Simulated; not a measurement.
hypothetical BeS (space group P4/nmm)

```yaml
crystal:
  lattice:
    - [3.45211, 0.00000, 0.00000]
    - [0.00000, 3.45211, 0.00000]
    - [0.00000, 0.00000, 5.62077]
  atoms:
    - { symbol: Be, position: [0.50000, 0.50000, 0.50000] }
    - { symbol: Be, position: [0.00000, 0.00000, 0.50000] }
    - { symbol: S, position: [0.50000, 0.00000, 0.71698] }
    - { symbol: S, position: [0.00000, 0.50000, 0.28302] }
```

The slice is a (001) plane (indices of the conventional cell) through the point (0.500, 0.500, 0.500) (fractional), spanned by u = [100] and v = [010] in vectors of this cell: u (3.45 Å) and v (3.45 Å, at 90° to u). It covers one period; positions are fractions (u, v).

All values below come from PBEsol (plane waves to 420 eV, PAW, scalar-relativistic). k mesh 10×10×6. Near the nuclei the fields are pseudised (PAW); where an atom keeps semicore shells as valence, they peak there. BeS was placed on the given prototype; in this space group it isn't among the measured cells at hand, so it is a hypothetical phase, unless it forms under other conditions; the measured ambient cells at hand have space group No. 216. BeS was relaxed with its symmetry unable to fall. The relaxation of BeS began in Pnma and ended in this group.

Task: Sketch the valence electron density on this plane as a map.

Result: 
```
|::==**%%%%@@@@@@@@@@@@@@@@@@@@@@%%%%**==|
|****##%%%%@@@@@@@@@@@@@@@@@@@@@@%%%%##**|
|%%%%%%%%%%%%%%@@@@@@@@@@@@@@%%%%%%%%%%%%|
|@@%%%%%%%%%%%%%%@@@@@@@@@@%%%%%%%%%%%%%%|
|@@@@@@%%%%%%%%%%@@@@@@@@@@%%%%%%%%%%@@@@|
|@@@@@@%%%%%%%%%%%%%%@@%%%%%%%%%%%%%%@@@@|
|@@@@@@@@%%%%%%%%%%%%%%%%%%%%%%%%%%@@@@@@|
|@@@@@@@@@@@@%%%%##******##%%%%@@@@@@@@@@|
|@@@@@@@@@@@@%%%%**==::==**%%%%@@@@@@@@@@|
|@@@@@@@@@@@@@@%%**::  ::**%%@@@@@@@@@@@@|
|@@@@@@@@@@@@%%%%**==::==**%%%%@@@@@@@@@@|
|@@@@@@@@@@@@%%%%##******##%%%%@@@@@@@@@@|
|@@@@@@@@%%%%%%%%%%%%%%%%%%%%%%%%%%@@@@@@|
|@@@@@@%%%%%%%%%%%%%%@@%%%%%%%%%%%%%%@@@@|
|@@@@@@%%%%%%%%%%@@@@@@@@@@%%%%%%%%%%@@@@|
|@@%%%%%%%%%%%%%%@@@@@@@@@@%%%%%%%%%%%%%%|
|%%%%%%%%%%%%%%@@@@@@@@@@@@@@%%%%%%%%%%%%|
|****##%%%%@@@@@@@@@@@@@@@@@@@@@@%%%%##**|
|::==**%%%%@@@@@@@@@@@@@@@@@@@@@@%%%%**==|
|  ::**%%@@@@@@@@@@@@@@@@@@@@@@@@@@%%**::|
```
Scale: ten equal steps from -1.33 (start of ' ') to -0.52 (end of '@'), in the order ' .:-=+*#%@'. Values: log₁₀ of the valence density in e/Å³. The map has 20 points along u (two characters each, u = 0 at the left) and 20 along v (v = 0 in the bottom row). The scale is logarithmic, as a density can span decades between atoms and voids.
